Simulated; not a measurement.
Input file for the program:

Input:
```yaml
crystal:
  lattice:
    - [6.1501806474, 0.0, 0.0]
    - [0.0, 6.1501806474, 0.0]
    - [0.0, 0.0, 6.1501806474]
  atoms:
    - { symbol: Sn, position: [0.5, 0.5, 0.5], spin: 0.0 }
    - { symbol: I, position: [0.0, 0.5, 0.5], spin: 0.05 }
    - { symbol: I, position: [0.5, 0.0, 0.5], spin: 0.05 }
    - { symbol: I, position: [0.5, 0.5, 0.0], spin: 0.05 }
    - { symbol: Mn, position: [0.0, 0.0, 0.0], spin: 5.76 }
kpoints:
  mp_grid: { grid: [7, 7, 7] }
  band_path:
    path:
      - [[0.0, 0.0, 0.0], [0.0, 0.5, 0.0], [0.5, 0.5, 0.0], [0.0, 0.0, 0.0], [0.5, 0.5, 0.5], [0.0, 0.5, 0.0]]  # Γ-X-M-Γ-R-X
      - [[0.5, 0.5, 0.5], [0.5, 0.5, 0.0]]  # R-M
    npoints: 18
basis: { xc_grid: 2 }
hamiltonian:
  xc: pbe
  pseudopotentials: { kind: paw }
magnetization: { spin_polarized: true }
scf:
  n_extra_bands: 13
  convergence: { dr2_threshold: 0.0000000001 }
  occupations: { method: gaussian, width: 0.05 }
checkpoint: { write: metal.run }
output:
  forces: true
  stress: true
  eigenvalues: true
  cutoff_correction: 700 eV
  dos:
    e_range: [-15.0, 12.0]
    de: 0.05
    nscf_kmesh: { grid: [10, 10, 10] }
    projected: { site_lists: { cell: [I, Mn, Sn] } }
```

Output (shortened):

```
WARN where an SCF of this run starts from atoms to list the orders of its open shells, Mn (site 4, from 0) starts with 5.00 μB on its 3d shell, in the place of …
Pseudopotential: Sn, paw, valence charge 14
Pseudopotential: I, paw, valence charge 17
Pseudopotential: Mn, paw, valence charge 15
Functional definition: PBE
Crystal: 5 atoms, lattice volume = 232.629 Å³
Basis set: ecut = 420 eV, 4553 PW (Γ), exchange–correlation on 90×90×90 points (8 copies of the dense FFT grid, shifted against one another)
Bands: 53, of which v1, the nominal top of the filled ones, is band 40 counted from 1 (39 counted from 0)
Symmetry: 48 space group operations
Space group: Pm-3m (ITA 221), of the structure as read, at distance tolerance 6.2e-5 Å
k-points: 20 of 343
Starting moments: Σ|m| = 5.91 μB on 4 of 5 sites
SCF iter   1: F=—  HF=-32462.268461 eV  |F-HF|=—  |Δ(HF+E_count)|=         —  Δρ=6.82e-2 (↑2.90e-2 ↓6.82e-2)  dr2=3.14e1  dr2_m=9.28e-1  M=4.602 μB ∫|m|=4.605 μB  β_m=0.30  ethr=3.10e-3  ⟨swp⟩=9.8  Hψ=9605  notcnv=0  defer=6
Mixer restart at iter 1: flushing history
preconditioner: auto → Kerker (q_TF=auto, 2.284 Å⁻¹)
spin=Collinear: Kerker preconditioning applied to the charge; magnetization (m = ρ↑ − ρ↓) channel mixes plain (no charge-response kernel on spin).
SCF iter   2: F=—  HF=-32460.831568 eV  |F-HF|=—  |Δ(HF+E_count)|=    1.44e0  Δρ=1.12e-2 (↑1.02e-2 ↓1.12e-2)  dr2=2.84e0  dr2_m=3.17e-2  M=5.467 μB ∫|m|=5.468 μB  β_m=0.33  ethr=3.10e-3  ⟨swp⟩=3.1  Hψ=4959  notcnv=0  defer=169
SCF iter   3: F=—  HF=-32460.545016 eV  |F-HF|=—  |Δ(HF+E_count)|=   2.87e-1  Δρ=7.33e-3 (↑7.33e-3 ↓5.49e-3)  dr2=9.16e-1  dr2_m=1.60e-2  M=5.622 μB ∫|m|=5.626 μB  β_m=0.55  ethr=3.10e-3  ⟨swp⟩=1.9  Hψ=2591  notcnv=0  defer=237
SCF iter   4: F=—  HF=-32460.586745 eV  |F-HF|=—  |Δ(HF+E_count)|=   4.17e-2  Δρ=1.33e-2 (↑1.86e-3 ↓1.33e-2)  dr2=5.17e-1  dr2_m=8.89e-2  M=5.978 μB ∫|m|=5.979 μB  β_m=0.77  ethr=1.15e-3  ⟨swp⟩=2.9  Hψ=3129  notcnv=0  defer=258
SCF iter   5: F=—  HF=-32460.686737 eV  |F-HF|=—  |Δ(HF+E_count)|=   1.00e-1  Δρ=1.76e-3 (↑1.13e-3 ↓1.76e-3)  dr2=3.02e-2  dr2_m=1.85e-3  M=5.954 μB ∫|m|=5.956 μB  β_m=0.76  ethr=6.46e-4  ⟨swp⟩=3.0  Hψ=3455  notcnv=0  defer=263
SCF iter   6: F=—  HF=-32460.685009 eV  |F-HF|=—  |Δ(HF+E_count)|=   1.73e-3  Δρ=1.39e-3 (↑5.48e-4 ↓1.39e-3)  dr2=1.20e-2  dr2_m=7.50e-4  M=5.953 μB ∫|m|=5.955 μB  β_m=0.88  ethr=3.77e-5  ⟨swp⟩=2.9  Hψ=3748  notcnv=0  defer=265
SCF iter   7: F=—  HF=-32460.691959 eV  |F-HF|=—  |Δ(HF+E_count)|=   6.95e-3  Δρ=4.47e-4 (↑4.14e-4 ↓4.47e-4)  dr2=5.03e-3  dr2_m=1.95e-5  M=5.953 μB ∫|m|=5.955 μB  β_m=0.94  ethr=1.50e-5  ⟨swp⟩=2.0  Hψ=3129  notcnv=0  defer=265
SCF iter   8: F=—  HF=-32460.692877 eV  |F-HF|=—  |Δ(HF+E_count)|=   9.18e-4  Δρ=4.86e-4 (↑1.42e-4 ↓4.86e-4)  dr2=1.35e-3  dr2_m=1.65e-4  M=5.953 μB ∫|m|=5.955 μB  β_m=0.93  ethr=6.28e-6  ⟨swp⟩=2.0  Hψ=2544  notcnv=0  defer=265
SCF iter  18: F=-32460.693120 eV  HF=-32460.693120 eV  |F-HF|=4.37e-11  |Δ(HF+E_count)|=  1.09e-10  Δρ=3.65e-8 (↑3.65e-8 ↓3.26e-8)  dr2=1.53e-11  dr2_m=3.61e-13  M=5.953 μB ∫|m|=5.956 μB  ethr=1.00e-12  ⟨swp⟩=15.3  Hψ=10405  notcnv=0
SCF 1 converged in 18 iterations: F = -32460.693120 eV  dr2 = 1.53e-11
Crystal: 5 atoms, lattice volume = 232.629 Å³
Symmetry: 12 space group operations
k-points: 44 of 343
Starting moments: Σ|m| = 5.91 μB on 4 of 5 sites; this step starts from the density that it was given
iter 1 solved again at ethr=1.00e-12 eV; its pass at ethr=1.25e-6 eV (dr2=1.53e-11 eV) is discarded
SCF iter   1: F=—  HF=-32460.693120 eV  |F-HF|=—  |Δ(HF+E_count)|=         —  Δρ=3.65e-8 (↑3.65e-8 ↓3.26e-8)  dr2=1.53e-11  dr2_m=3.66e-13  M=5.953 μB ∫|m|=5.956 μB  ethr=1.00e-12  ⟨swp⟩=1.0  Hψ=20772  notcnv=0
preconditioner: auto → Resta (q_TF=auto, 2.284 Å⁻¹)
spin=Collinear: Resta preconditioning applied to the charge; magnetization (m = ρ↑ − ρ↓) channel mixes plain (no charge-response kernel on spin).
SCF iter   2: F=—  HF=-32460.693154 eV  |F-HF|=—  |Δ(HF+E_count)|=   3.41e-5  Δρ=6.81e-4 (↑1.10e-4 ↓6.81e-4)  dr2=3.95e-4  dr2_m=1.76e-4  M=5.953 μB ∫|m|=5.956 μB  ethr=1.25e-6  ⟨swp⟩=1.0  Hψ=16665  notcnv=0
SCF iter   3: F=—  HF=-32460.693138 eV  |F-HF|=—  |Δ(HF+E_count)|=   1.62e-5  Δρ=8.29e-5 (↑2.57e-5 ↓8.29e-5)  dr2=7.13e-6  dr2_m=5.39e-6  M=5.953 μB ∫|m|=5.956 μB  ethr=1.14e-6  ⟨swp⟩=1.0  Hψ=9729  notcnv=0
SCF iter   4: F=—  HF=-32460.693145 eV  |F-HF|=—  |Δ(HF+E_count)|=   7.36e-6  Δρ=9.37e-6 (↑2.75e-6 ↓9.37e-6)  dr2=5.49e-8  dr2_m=5.85e-8  M=5.953 μB ∫|m|=5.956 μB  ethr=2.23e-8  ⟨swp⟩=1.0  Hψ=9692  notcnv=0
SCF iter   5: F=—  HF=-32460.693145 eV  |F-HF|=—  |Δ(HF+E_count)|=   2.18e-7  Δρ=1.08e-6 (↑4.86e-7 ↓1.08e-6)  dr2=1.95e-9  dr2_m=7.06e-10  M=5.953 μB ∫|m|=5.956 μB  ethr=2.33e-10  ⟨swp⟩=1.0  Hψ=12877  notcnv=0
SCF iter   6: F=—  HF=-32460.693145 eV  |F-HF|=—  |Δ(HF+E_count)|=   1.58e-9  Δρ=2.12e-7 (↑2.12e-7 ↓1.43e-7)  dr2=1.62e-10  dr2_m=1.44e-11  M=5.953 μB ∫|m|=5.956 μB  ethr=4.38e-12  ⟨swp⟩=1.0  Hψ=13332  notcnv=0
SCF iter   7: F=-32460.693145 eV  HF=-32460.693145 eV  |F-HF|=1.09e-11  |Δ(HF+E_count)|=  1.82e-11  Δρ=5.36e-8 (↑4.80e-8 ↓5.36e-8)  dr2=3.71e-12  dr2_m=3.92e-12  M=5.953 μB ∫|m|=5.956 μB  ethr=1.00e-12  ⟨swp⟩=1.4  Hψ=10032  notcnv=0
an SCF along what the orbitals of the run's state read of its open shells (or to have them read …
the last iteration of the SCF fills more bands at one k-point than at another: 42 at σ=↑ k=19 and 43 at σ=↑ k=0 …
NSCF: frozen V_eff on 110 k-points
NSCF: frozen V_eff on 56 k-points
SCF converged after 18 iterations
Magnetization: 5.9533 μB (42.9767 up, 37.0233 down)
Absolute magnetization: 5.9553 μB (∫|ρ↑−ρ↓|, with the PAW one-centre terms)
Spin contamination: 0.0061 ħ² per cell (⟨S²⟩ above its minimum at these occupations)
Per-site moments (μB) at R_I (Å): [(0.007012190565232118, 1.26847475852625), (0.046112471031877204, 1.26847475852625), (0.04611247103187778, 1.26847475852625), (0.04611247103187734, 1.26847475852625), (5.631766479876163, 1.7938942070357597)]
Free energy (F): -32460.693120 eV
Harris-Foulkes:  -32460.693120 eV  (|F-HF|=4.37e-11)
Internal energy: -32460.689319 eV  (E = F + TS)
E sigma→0 (E₀):  -32460.691219 eV
Entropy (-TS):   -0.003801 eV (-0.760 meV/atom)
Estimated correction to a cutoff of 700 eV: -0.009156 eV
Fermi energy:    4.149916 eV
--- Per-component energies (eV) ---
  E_band       = -1826.398352
  E_kinetic    = 1041.458372
  E_local      = -10969.894138  (includes V_loc(G=0)·N_el)
  E_nonlocal   = -50.834973
  E_hartree    = 5339.067378
  E_xc         = -873.426657
  E_vxc        = -617.239190  (∫ρ·V_xc dr)
  E_paw        = -19888.403746  (= ΣΔE_a)
  E_vpaw       = -1908.023212  (= ΣTr[D̂ρ^β])
  E_aug_tail   = 0.000046  (compensation charges beyond the density's cutoff)
  E_ewald      = -7058.655599
  E_smearing   = -0.003801  (= −TS)
  E_closure    = 0.000000  (closes the sum)
  Σ components = -32460.693120   (vs F -32460.693120, Δ=0.00e0)
  [band-id]    e_kinetic+e_local+e_nonlocal+2·e_hartree+e_vxc+e_vpaw+e_augmentation_tail = -1826.398341   (vs E_band -1826.398352, Δ=1.19e-5)
--- Forces (eV/Å), atoms counted from 1 ---
  atom   1  Sn     0.00000000     0.00000000     0.00000000
  atom   2  I      0.00000000     0.00000000     0.00000000
  atom   3  I      0.00000000     0.00000000     0.00000000
  atom   4  I      0.00000000     0.00000000     0.00000000
  atom   5  Mn     0.00000000     0.00000000     0.00000000
  max |Σ_I F_I| component: 0.0 eV/Å
--- Stress (GPa, compression-positive) ---
        0.001257       0.000000       0.000000
        0.000000       0.001257       0.000000
        0.000000       0.000000       0.001257
  P = ⅓ Tr σ = 0.0013 GPa (0.013 kbar)
--- Band table (eV; the first three rows and the last of 40) ---
  k-point 0 ↑: bands = ["-79.5231", "-48.2570", "-48.2570", "-48.2570", "-40.4200", "-40.4197", "-40.4197", "-40.3807", "-40.3807", "-40.3807", "-40.3801", "-40.3801", "-40.3801", "-40.2716", "-40.2716", "-40.2713", "-40.2713", "-40.2713", "-40.2713", …
  k-point 1 ↑: bands = ["-79.5231", "-48.2570", "-48.2570", "-48.2570", "-40.4200", "-40.4197", "-40.4197", "-40.3807", "-40.3807", "-40.3807", "-40.3801", "-40.3801", "-40.3801", "-40.2716", "-40.2715", "-40.2713", "-40.2713", "-40.2713", "-40.2713", …
  k-point 2 ↑: bands = ["-79.5231", "-48.2570", "-48.2570", "-48.2570", "-40.4199", "-40.4197", "-40.4197", "-40.3807", "-40.3806", "-40.3806", "-40.3802", "-40.3802", "-40.3801", "-40.2716", "-40.2715", "-40.2713", "-40.2713", "-40.2713", "-40.2713", …
  k-point 19 ↓: bands = ["-74.4003", "-43.2080", "-43.2080", "-43.2080", "-40.4135", "-40.4134", "-40.4134", "-40.3730", "-40.3730", "-40.3730", "-40.3729", "-40.3729", "-40.3729", "-40.2619", "-40.2618", "-40.2618", "-40.2616", "-40.2616", "-40.2616", …
```

Cost: about 7 core-minutes (a rough figure) on shared cores.

The workflow started from an entry of the Crystallography Open Database (COD, 298 K). Mn sits alone in the twelve-coordinate perovskite cage, which is far too large for it, and may be the entry's placeholder for a molecular cation, so take this MnSnI₃ cell as hypothetical. Whether it is the stable phase at ambient conditions was not checked. The PBE relaxation kept the symmetry of its start; whether a distortion lowers the energy is not shown. Magnetic state: ferromagnetic, the only order run, not a proven ground state. The cell computed holds one magnetic atom, so no antiferromagnetic order was within reach. Its formation energy is positive at this level, so the cell may be metastable or incomplete. No Hubbard U is applied. The compound may be a true metal, but semilocal functionals without U, or a wrong spin order, can also close a gap. Scalar-relativistic: spin–orbit coupling is off unless named, which matters more the heavier the elements.

Potentials: the later of the program's two PAW sets.

The program is a plane-wave DFT code.
